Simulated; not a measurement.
Relaxed-ion elastic tensor of Sc4N3O in space group Pm-3m (No. 221; Sc on 3c, Sc on 1a, O on 1b, N on 3d) in GPa (Voigt order), the unnamed program at the PBEsol level (PAW); density 4.49 g/cm³, 10.99 Å³ per atom.

|  | 1 | 2 | 3 | 4 | 5 | 6 |
|---|---|---|---|---|---|---|
| 1 | 437 | 98.2 | 98.2 | 0.0 | 0.0 | 0.0 |
| 2 | 98.2 | 437 | 98.2 | 0.0 | 0.0 | 0.0 |
| 3 | 98.2 | 98.2 | 437 | 0.0 | 0.0 | 0.0 |
| 4 | 0.0 | 0.0 | 0.0 | 158 | 0.0 | 0.0 |
| 5 | 0.0 | 0.0 | 0.0 | 0.0 | 158 | 0.0 |
| 6 | 0.0 | 0.0 | 0.0 | 0.0 | 0.0 | 158 |

Is the crystal mechanically stable?

Yes: the smallest eigenvalue of C is 158 GPa.

Work out the Voigt, Reuss and Hill averages.

K_V = 211, K_R = 211, K_H = 211; G_V = 163, G_R = 163, G_H = 163 GPa.

Give Young's modulus, Poisson's ratio, Pugh's ratio and the universal anisotropy index.

E = 9KG/(3K + G) = 388 GPa; ν = 0.19; K/G = 1.30 (brittle by the Pugh limit of 1.75); A_U = 5G_V/G_R + K_V/K_R − 6 = 0.01.

Estimate the sound speeds and the Debye temperature.

v_l = √((K + 4G/3)/ρ) = 9760 m/s, v_t = √(G/ρ) = 6020 m/s, mean 6640 m/s; Θ = (h/k)(3n/4πV)^(1/3) v_m = 889 K.

Give the Zener ratio and Young's modulus along [100], [110] and [111].

A = 2C44/(C11 − C12) = 0.93; 1/E = S11 − 2(S11 − S12 − S44/2)Γ with Γ = 0, 1/4, 1/3 gives 401, 385, 380 GPa.

Solve the Christoffel equation for the three sound speeds along [100], [110], [111].

Eigenvalues of C_ijkl n_j n_l equal ρv². In km/s, slowest first: [100] 5.93, 5.93, 9.87; [110] 5.93, 6.14, 9.74; [111] 6.07, 6.07, 9.69.

The start of the workflow was typed in or built on a structure type; neither database checked (COD, Materials Project) lists it. Its standing as an ambient phase is unchecked. The PBEsol relaxation kept the symmetry of its start; its stability against distortions is not shown here. The run is not spin-polarised. With an odd number of electrons in the cell and no spin polarisation, the count alone makes it a metal. As this level gives no gap, shear constants depend on the k-mesh and smearing (Fermi–Dirac, 0.1 eV here).

Potentials: the earlier of the program's two PAW sets. The files were generated under PBE; for other functionals the program regenerates the frozen cores, and for LDA and PBEsol the local potential too.
